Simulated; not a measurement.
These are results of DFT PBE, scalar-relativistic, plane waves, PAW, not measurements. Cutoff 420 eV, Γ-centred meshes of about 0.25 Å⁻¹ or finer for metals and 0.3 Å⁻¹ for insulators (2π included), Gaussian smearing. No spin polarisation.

Structures of Ta3Sb, relaxed with PBE:

A. Space group Pm-3n (No. 223), cubic, a = 5.297 Å. Ta is surrounded by 2 Ta at 2.65 Å, 4 Sb at 2.96 Å and 8 Ta at 3.24 Å; Sb has 12 Ta at 2.96 Å.

B. Space group P6_3/mmc (No. 194), hexagonal, a = 5.928 Å, c = 4.979 Å. Ta is surrounded by 8 Ta at 2.82–3.11 Å and 4 Sb at 2.97–3.07 Å; Sb has 12 Ta at 2.97–3.07 Å.

C. Space group Pm-3m (No. 221), cubic, a = 4.214 Å. Ta has 4 Sb at 2.98 Å and 8 Ta at 2.98 Å; Sb has 12 Ta at 2.98 Å.

With PBE the energies per atom relative to A are: B +149 meV, C +117 meV.

Task: What do the differences become with r2SCAN (500 eV) at these PBE geometries?

Result: The order stays A < C < B.

```
cell     group  coarse PBE screen (meV/atom, to 10)  PBE, fine mesh (meV/atom)  r2SCAN at the PBE cell (meV/atom)  r2SCAN pressure (GPa)  gap PBE (eV)  gap r2SCAN (eV)
   A     Pm-3n                                    0                          0                                  0                   -3.1          0.00             0.00
   B  P6_3/mmc                                  150                        149                                171                   -2.9          0.00             0.00
   C     Pm-3m                                  150                        117                                117                   -2.8          0.00             0.00
```

Energies count from A, gaps are read on the mesh, and pressure is positive in compression.

These runs have no spin–orbit coupling, which can matter for Sb and Ta. The zero gap of Pm-3m may come from the functional, which often closes small gaps, or the cell may be a true semimetal. With atoms moved at random, A came back. B and C had no clear such test and can be saddle points.

Wall time of the runs, where recorded: r2SCAN single point (3 runs, 4 to 8 atoms), 26 to 33 s each on one thread; PBE cell relaxation (3 runs, 4 to 8 atoms), 54 s to 2.9 min each on one thread; PBE phonon run, 1.8 min on 3 threads. They ran on Arm Neoverse V2. Launch command of the longest: `dft run input.yaml --threads 1 --pin off --max-ram 2560MiB --backend cpu --events-out ev --progress --plain --runs-dir out`. The times give a sense of scale, and aren't a controlled comparison. The hosts were shared, so the times are rough. The program was a development build.
